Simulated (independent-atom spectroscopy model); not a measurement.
**K₂SO₃: microprobe k-ratios**

Material: K₂SO₃, density 2.341 g/cm³ (from a DFT-relaxed cell). Simulated microprobe data: single-scattering Monte Carlo (8000 tracks, Dirac elastic cross sections, Joy-Luo stopping), k-ratios against notional pure-element standards, absorption on the way out, no fluorescence or Coster-Kronig feeding. H to Be give no line. Absorption of lines under 1 keV comes from tables that are poor there, so their k-ratios are uncertain by tens of per cent; lines near an edge of the matrix are ill-defined too.

Input settings:

```yaml
task: "epma"
elements: ["K", "S", "O"]
counts: [2, 1, 3]
density: 2.341   # g/cm^3
beam_energy: 20.0   # keV
take_off_angle: 40   # deg
```

Beam 20 keV at normal incidence, take-off angle 40°.

```tsv
line	mass share (%)	k-ratio	k / mass fraction	escaping fraction	mean depth (nm)
K Kα	49.4	0.434	0.88	0.87	1200
S Kα	20.3	0.186	0.92	0.83	1200
O Kα	30.3	0.0436	0.14	0.07	1400
```

Run: 0.87 s of CPU time on 1 thread of Intel(R) Xeon(R) Processor @ 2.60GHz (shared host), peak memory 0.87 GiB. The time includes the standards where they had not yet been cached.
